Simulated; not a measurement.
## Property card for two-dimensional Y

Y:
```xyz
1
Lattice="3.4475 0.0000 0.0000 -1.7237 2.9856 0.0000 0.0000 0.0000 26.0000" Properties=species:S:1:pos:R:3 pbc="T T F"
Y      0.0000     0.0000    13.0000
```
The run is spin-polarised; directions of the spins, atom by atom: ↑.
Free-standing layer in the xy plane with vacuum along z and no interaction between images.

Method: r²SCAN+D4 in a plane-wave PAW code. Lattice and atoms are relaxed at this level; other levels are named.

### Structure

```
Item                                         Value
-------------------------------------  -----------
In-plane lattice                       a = 3.447 Å
Distance between the outermost nuclei       0.00 Å
```

### Electronic structure

```
Quantity                 Value
--------------------  --------
Electronic character  metallic
Work function          3.57 eV
```

### Magnetism

```
Quantity                   Value
--------------  ----------------
Magnetic order     ferromagnetic
Net moment      1.11 μB per atom
```

Space group P6/mmm (flat triangular-type). The layer was typed in or built on a layer type; whether it exists free-standing was not checked. It is flat by the symmetry kept. Symmetry was held in the r²SCAN+D4 relaxation; its stability against distortions is not shown here. Spin order of the final state: ferromagnetic, chosen from 2 collinear starts compared on coarse meshes (ties went to the first, and starts can fall back to one state), not a proven ground state. Other orbital occupations within this spin state were not tried. The pairwise dispersion correction was not fitted to metals.

Potentials: the later of the program's two PAW sets.
